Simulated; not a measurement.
A starting guess for Co6W7:

```
CELL_PARAMETERS angstrom
      2.38581     1.37745     8.64245
     -2.38581     1.37745     8.64245
      0.00000    -2.75490     8.64245
ATOMIC_POSITIONS crystal
  W  0.00000 0.00000 0.00000
  Co 0.09079 0.09079 0.58922
  Co 0.90921 0.90921 0.41078
  Co 0.58922 0.09079 0.09079
  Co 0.41078 0.90921 0.90921
  Co 0.09079 0.58922 0.09079
  Co 0.90921 0.41078 0.90921
  W  0.16610 0.16610 0.16610
  W  0.83390 0.83390 0.83390
  W  0.34743 0.34743 0.34743
  W  0.65257 0.65257 0.65257
  W  0.45037 0.45037 0.45037
  W  0.54963 0.54963 0.54963
```

Spin-polarised; directions of the starting spins, atom by atom: 0 ↑ ↑ ↑ ↑ ↑ ↑ 0 0 0 0 0 0.

Q: What pressure and largest force component does plane-wave PAW r²SCAN find here?

A: -2.1 GPa and 0.72 eV/Å.

Q: Cell and atoms are relaxed under the start's symmetry. What changes?

A: The volume shrinks by 0.8 % and the energy changes by -15 meV/atom; space group R-3m. Structure at the end of this first relaxation, on an 8×8×8 k-mesh:
```
CELL_PARAMETERS angstrom
      2.38475     1.37684     8.57924
     -2.38475     1.37684     8.57924
      0.00000    -2.75367     8.57924
ATOMIC_POSITIONS crystal
  W  0.00000 0.00000 0.00000
  Co 0.09143 0.09143 0.58136
  Co 0.90857 0.90857 0.41864
  Co 0.58136 0.09143 0.09143
  Co 0.41864 0.90857 0.90857
  Co 0.09143 0.58136 0.09143
  Co 0.90857 0.41864 0.90857
  W  0.16456 0.16456 0.16456
  W  0.83544 0.83544 0.83544
  W  0.34697 0.34697 0.34697
  W  0.65303 0.65303 0.65303
  W  0.45055 0.45055 0.45055
  W  0.54945 0.54945 0.54945
```

The start of the workflow was typed in or built on a structure type; neither database checked (COD, Materials Project) lists it. Its standing as an ambient phase is unchecked. The r²SCAN relaxation kept the symmetry of its start; whether a distortion lowers the energy is not shown. The workflow began spin-polarised and lost its moments. Scalar-relativistic: spin–orbit coupling is off unless named, which matters more the heavier the elements.

Potentials: the earlier of the program's two PAW sets. The files were generated under PBE; for other functionals the program regenerates the frozen cores, and for LDA and PBEsol the local potential too.
